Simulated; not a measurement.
Nb2CS2:
```
CELL_PARAMETERS angstrom
      3.22367     0.00000     0.00000
     -1.61183     2.79178     0.00000
      0.00000     0.00000     8.44695
ATOMIC_POSITIONS crystal
  Nb 0.33333 0.66667 0.13994
  Nb 0.66667 0.33333 0.86006
  S  0.33333 0.66667 0.66736
  S  0.66667 0.33333 0.33264
  C  0.00000 0.00000 0.00000
```

Relaxed with LDA. Special points in fractions of this cell's reciprocal vectors: Γ (0.000, 0.000, 0.000); M (0.500, 0.000, 0.000); K (0.333, 0.333, 0.000); A (0.000, 0.000, 0.500); L (0.500, 0.000, 0.500); H (0.333, 0.333, 0.500).

### Question
List the band energies nearest the Fermi level at these points for LDA with spin–orbit coupling in a plane-wave PAW code.

### Answer
In eV from the Fermi level; about four levels below and three above (degenerate sets whole), none deeper than 8.9 eV; points with the same levels are listed once.

```json
[
 {"k": "Γ", "below": "-0.79 -0.79 -0.48 -0.48", "above": "0.06 0.06 0.14 0.14"},
 {"k": "M", "below": "-2.14 -2.14 -1.37 -1.37", "above": "1.45 1.45 2.09 2.09"},
 {"k": "K", "below": "-3.03 -3.03 -3.01 -3.01", "above": "0.47 0.47 0.93 0.93"},
 {"k": "A", "below": "-0.09 -0.09 -0.01 -0.01", "above": "0.23 0.23 1.46 1.46 1.47 1.47"},
 {"k": "L", "below": "-2.06 -2.06 -1.10 -1.10", "above": "1.37 1.37 2.10 2.10"},
 {"k": "H", "below": "-2.93 -2.93 -2.89 -2.89", "above": "0.88 0.88 0.91 0.91"}
]
```

Space group P-3m1. The workflow started from an entry of the Crystallography Open Database (COD), which files this formula under 2 space groups. Whether it is the stable phase at ambient conditions was not checked. Symmetry was held in the LDA relaxation; whether a distortion lowers the energy is not shown. The run is not spin-polarised. A crystal of weakly bound layers computed without a dispersion correction: the cell and the soft elastic constants depend strongly on that.

Potentials: the later of the program's two PAW sets.
